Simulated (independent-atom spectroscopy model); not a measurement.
Calculated for a thin film: kinematic factor at the mean atomic weight, Rutherford cross section in the laboratory frame with L'Ecuyer screening, area = atoms × cross section. Energy loss, isotope splitting and nuclear resonances are left out, resolution is ideal, and atoms about as light as the ion give no peak. Conditions: 2 MeV ⁴He ions, scattering angle 165°.

Q: Which composition gives this spectrum?

```tsv
energy (keV)	relative intensity
1752	100.0
1811	72.2
```

In this model the signal per atom, relative to the largest, is 0.593 for the peak at 1752, 1.00 for the peak at 1811.

A. Tb₂Sn₇
B. Tb₃Sn₇
C. Tb₅Sn₃
D. TbSn₃

A: B. Assignments: 1752 Sn, 1811 Tb. Intensity over signal per atom gives Sn 100.0/0.593 ≈ 170, Tb 72.2/1.00 ≈ 72, in the ratio 7 : 3.
